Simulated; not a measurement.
Data:

TiO$_{2}$:
```cif
data_O4Ti2
_chemical_formula_sum 'Ti2 O4'
_space_group_name_H-M_alt 'P 1'
_space_group_IT_number 1
_cell_length_a 5.47300
_cell_length_b 5.47300
_cell_length_c 5.47300
_cell_angle_alpha 139.719
_cell_angle_beta 139.719
_cell_angle_gamma 58.280
loop_
_space_group_symop_operation_xyz
  'x, y, z'
loop_
_atom_site_label
_atom_site_type_symbol
_atom_site_fract_x
_atom_site_fract_y
_atom_site_fract_z
_atom_site_occupancy
Ti1 Ti 0.00000 0.00000 0.00000 1
Ti2 Ti 0.75000 0.25000 0.50000 1
O1 O 0.95739 0.45739 0.50000 1
O2 O 0.20739 0.20739 0.00000 1
O3 O 0.79261 0.79261 0.00000 1
O4 O 0.54261 0.04261 0.50000 1
```

This is the PBEsol-relaxed structure.

Question: All from DFT-PBEsol with PAW potentials, unless another level is named. Estimate the electronic dielectric constant ε∞ (DFPT), with z along the fourfold axis.

Answer: 6.85 (xx = yy), 6.28 (zz).

Question: What about the Born charges (a third of the trace)?

Answer: Ti +6.27, O -3.14 e.

Space group I4_1/amd (anatase). Symmetry was held in the PBEsol relaxation. The run is not spin-polarised.

Potentials: the earlier of the program's two PAW sets. The files were generated under PBE; for other functionals the program regenerates the frozen cores, and for LDA and PBEsol the local potential too.
